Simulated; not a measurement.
According to DFT-PBEsol with PAW potentials, KNbO₃ in the trigonal phase (R3m; K on 3a, Nb on 3a, O on 9b) relaxes to a = 5.658 Å, c = 6.949 Å. K has 12 nearest neighbours from 2.75 Å (cuboctahedral). Its formation energy from the elements is -2560 meV/atom, with no fitted shifts.

It is gapped at this level: 2.17 eV (indirect). The valence maximum lies at T and the conduction minimum at Γ. The screened hybrid HSE06 puts the gap at 3.53 eV. Gap from PBEsol with spin–orbit coupling: 2.15 eV.

The bulk modulus is 1320 kbar. The relaxed-ion elastic constants in GPa are C11 = 237, C12 = 95.3, C13 = 71.9, C14 = -31.3, C33 = 236, C44 = 34.3. The elastic constants imply a Debye temperature near 447 K. Perturbation theory gives ε∞ = 5.67 (xx = yy), 5.24 (zz). Letting the ions move raises it to ε0 = 51.4 (xx = yy), 30.2 (zz). Born charges are K +1.16, Nb +8.03, O -3.06 e. Without the LO–TO term the highest mode at Γ lies at 568 cm⁻¹.

This is a known low-temperature phase of the composition, computed here at zero pressure and temperature. Symmetry was held in the PBEsol relaxation; its stability against distortions is not shown here. No spin polarisation was allowed. The references are the lowest solids computed at this level, not always the standard phases (solids in place of the gases). Spin–orbit coupling is left out wherever it is not named.

Potentials: the later of the program's two PAW sets.
